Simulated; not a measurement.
Input file for the program:

Input:
```yaml
crystal:
  lattice:
    - [3.0240234741, 0.0, 0.0]
    - [-1.512011737, 2.6188811502, 0.0]
    - [0.0, 0.0, 35.0]
  periodic: [true, true, false]
  atoms:
    - { symbol: H, position: [0.0, 0.0, 0.4358268768] }
    - { symbol: Ti, position: [0.3333333333, 0.6666666667, 0.4634089219] }
    - { symbol: C, position: [0.6666666667, 0.3333333333, 0.4967505676] }
    - { symbol: Ti, position: [0.0, 0.0, 0.5289509239] }
    - { symbol: F, position: [0.3333333333, 0.6666666667, 0.5641731232] }
kpoints:
  mp_grid: { grid: [24, 24, 1] }
hamiltonian:
  xc: r2scan
  dispersion: d4
  pseudopotentials: { kind: paw }
scf:
  occupations: { method: gaussian, width: 0.05 }
relax:
  f_tol: 0.002
  max_steps: 80
  cell: { stress_2d_tol: 0.01 }
output:
  eigenvalues: true
```

Output (shortened):

```
Relaxation: its limit of steps is 80 (relax.max_steps)
Pseudopotentials: kind: paw
Pseudopotential: H, paw, valence charge 1
Pseudopotential: Ti, paw, valence charge 12
Pseudopotential: C, paw, valence charge 4
Pseudopotential: F, paw, valence charge 7
Functional definition: r2SCAN
Crystal: 5 atoms, lattice volume = 277.185 Å³
Basis set: ecut = 500 eV, 7147 PW (Γ), exchange–correlation on 96×96×1024 points (64 copies of the dense FFT grid, shifted against one another)
Bands: 23, of which v1, the nominal top of the filled ones, is band 18 counted from 1 (17 counted from 0)
Symmetry: 6 space group operations
Space group: P3m1 (ITA 156), of the structure as read, at distance tolerance 6.5e-5 Å
k-points: 61 of 576 (time reversal used)
PAW frozen core: Ti, regenerated for the run's functional
PAW frozen core: C, regenerated for the run's functional
PAW frozen core: F, regenerated for the run's functional
Initial wavefunctions: pseudopotential atomic-orbital guess
Eigensolver: davidson
Functional: x = r2scan, c = r2scan; τ floored in thin density (d = 2e-4 eV/Å³)
all-band conjugate gradients solve this SCF's bands
SCF 1 converged in 9 iterations: F = -6091.144005 eV  dr2 = 4.83e-8
relax step   1: F+E_penalty+E_count = -6091.14400505 eV  Δ(F+E_penalty+E_count) = +0.000e0 eV  max|allowed force component| = 1.223e-2 eV/Å  Δτ_max = 0.0000 Å  P = -0.021 N/m  Ω = 277.185 Å³  fix = [c, alpha, beta]  reactions: c  0.000 N/m  (9 SCF iters, dr2 …
density extrapolation: transplant  |δρ|_rms = 2.571e-2 e/Å³  SAD shift = 7.446e-4 e/Å³
Crystal: 5 atoms, lattice volume = 277.108 Å³
Initial density: handed on by an earlier stage of this run
Initial wavefunctions: those handed on with the density
SCF 2 converged in 5 iterations: F = -6091.144018 eV  dr2 = 5.46e-9
relax step   2: F+E_penalty+E_count = -6091.14401801 eV  Δ(F+E_penalty+E_count) = -1.296e-5 eV  max|allowed force component| = 2.621e-3 eV/Å  Δτ_max = 0.0010 Å  P = -0.002 N/m  Ω = 277.108 Å³  energy of the carried Pulay correction = +9.651e-6 eV  fix = [c, …
density extrapolation: transplant  |δρ|_rms = 2.571e-2 e/Å³  SAD shift = 3.848e-4 e/Å³
Crystal: 5 atoms, lattice volume = 277.129 Å³
SCF 3 converged in 6 iterations: F = -6091.144017 eV  dr2 = 7.38e-11
relax step   3: F+E_penalty+E_count = -6091.14401658 eV  Δ(F+E_penalty+E_count) = +1.434e-6 eV  max|allowed force component| = 6.816e-4 eV/Å  Δτ_max = 0.0006 Å  P = -0.002 N/m  Ω = 277.129 Å³  energy of the carried Pulay correction = +6.971e-6 eV  fix = [c, …
Crystal: 5 atoms, lattice volume = 277.129 Å³
Initial wavefunctions: pseudopotential atomic-orbital guess (no wavefunctions were taken with the density)
SCF 4 converged in 7 iterations: F = -6091.144011 eV  dr2 = 9.39e-14
relax step   4: F+E_penalty+E_count = -6091.14401109 eV  Δ(F+E_penalty+E_count) = +5.491e-6 eV  max|allowed force component| = 6.819e-4 eV/Å  Δτ_max = 0.0000 Å  P = -0.002 N/m  Ω = 277.129 Å³  fix = [c, alpha, beta]  reactions: c  0.000 N/m  stress off target …
SCF converged after 7 iterations
Free energy (F): -6091.144011 eV
Harris-Foulkes:  -6091.144011 eV  (|F-HF|=3.00e-11)
Internal energy: -6091.143290 eV  (E = F + TS)
E sigma→0 (E₀):  -6091.143650 eV
Entropy (-TS):   -0.000722 eV (-0.144 meV/atom)
Fermi energy:    -4.243463 eV
--- Per-component energies (eV) ---
  E_band       = -974.837537
  E_kinetic    = 861.023441
  E_local      = -106937.944548  (includes V_loc(G=0)·N_el)
  E_nonlocal   = 112.610806
  E_hartree    = 52929.050923
  E_xc         = -324.935863
  E_vxc        = -464.677831  (∫ρ·V_xc dr)
  E_paw        = -2416.633689  (= ΣΔE_a)
  E_vpaw       = -435.031290  (= ΣTr[D̂ρ^β])
  E_aug_tail   = 0.000828  (compensation charges beyond the density's cutoff)
  E_vtau       = 31.079192  (kinetic-family band-sum trace: ∫τ·v_τ [+ j·A + Jᵃ·Aᵃ] dr)
  E_ewald      = 49686.491635
  E_disp       = -0.243742  (pairwise vdW)
  E_core_change = -0.563080  (= ΣΔE_core)
  E_smearing   = -0.000722  (= −TS)
  E_closure    =  0.000000  (closes the sum)
  Σ components = -6091.144011   (vs F -6091.144011, Δ=0.00e0)
--- Forces (eV/Å), atoms counted from 1 ---
  atom   1  H      0.00000000     0.00000000    -0.00012778
  atom   2  Ti     0.00000000     0.00000000     0.00067995
  atom   3  C      0.00000000     0.00000000    -0.00036529
  atom   4  Ti     0.00000000     0.00000000    -0.00017029
  atom   5  F      0.00000000     0.00000000    -0.00002634
  max |Σ_I F_I| component: 9.73e-6 eV/Å
--- 2D stress c σ (N/m, compression-positive) ---
       -0.002035       0.000000       0.000000
        0.000000      -0.002035       0.000000
        0.000000       0.000000       0.000000
  P = ½ c Tr σ = -0.0020 N/m
  The stress holds the Pulay correction. Without it, at fixed plane waves: P = -0.0727 N/m
  The stress includes an estimate of the error left by incomplete SCF convergence (largest component  0.0000 N/m …
--- Band table (eV; the first three rows and the last of 61) ---
  k-point 0: bands = ["-64.4900", "-63.8200", "-39.9042", "-39.4927", "-39.4927", "-39.1386", "-38.7709", "-38.7709", "-31.4666", "-17.1167", "-12.4678", "-11.5946", "-11.5946", "-10.6700", "-7.6496", "-7.2916", "-7.2916", "-4.1892", "-4.1739", "-4.1739", …
  k-point 1: bands = ["-64.4890", "-63.8190", "-39.9015", "-39.5024", "-39.4945", "-39.1371", "-38.7781", "-38.7725", "-31.4631", "-17.0939", "-12.4458", "-11.6292", "-11.5955", "-10.6488", "-7.6861", "-7.3070", "-7.2963", "-4.2681", "-4.1466", "-4.1224", …
  k-point 2: bands = ["-64.4859", "-63.8163", "-39.8936", "-39.5303", "-39.4996", "-39.1331", "-38.7991", "-38.7770", "-31.4528", "-17.0271", "-12.3842", "-11.7165", "-11.5988", "-10.5997", "-7.7888", "-7.3503", "-7.3098", "-4.4145", "-4.0655", "-4.0498", …
  k-point 60: bands = ["-64.4208", "-63.7572", "-39.8648", "-39.8157", "-39.7213", "-39.0897", "-39.0675", "-39.0301", "-31.2627", "-15.5061", "-12.5479", "-12.1515", "-11.7808", "-9.2058", "-8.9884", "-8.7988", "-7.9583", "-4.5158", "-3.0345", "-2.9761", …
  band table: 23 of 23 bands, residual norms ≤ 1.0e-3 eV
--- Relaxed structure (3 steps of the walk, 3 accepted, 1 SCFs on fresh bases) ---
  F+E_penalty+E_count = -6091.14401109 eV   max|allowed force component| = 6.819e-4 eV/Å   (the final SCF, on the basis selected at the relaxed cell)
to start a new deck from the relaxed geometry:
  cell:  # Å, volume = 277.1292 Å³
    - [3.0237215545188194, -2.8864565632383562e-11, 3.326346179276033e-83]
    - [-1.5118607772344121, 2.6186196801983033, -4.276915554945404e-84]
    - [3.849907822227905e-82, 1.651157544536355e-82, 35.0]
  atoms:
    - { symbol: H, position: [-1.4800146085095545e-17, -2.367910270754855e-17, 0.4358154426704709] }
    - { symbol: Ti, position: [0.3333333333333333, 0.6666666666666666, 0.46340136211977695] }
    - { symbol: C, position: [0.6666666666666667, 0.33333333333333337, 0.4967529575618991] }
    - { symbol: Ti, position: [-1.4806416580850145e-17, -2.3691643699057544e-17, 0.5289648463485426] }
    - { symbol: F, position: [0.3333333333333333, 0.6666666666666666, 0.564175804699311] }
```

Cost: roughly 5 core-minutes on shared cores.

The layer was typed in or built on a layer type; whether it exists free-standing was not checked. The r²SCAN+D4 relaxation kept the symmetry of its start; whether a distortion lowers the energy is not shown. No spin polarisation was allowed.

Potentials: the later of the program's two PAW sets.

The program is a plane-wave DFT code.
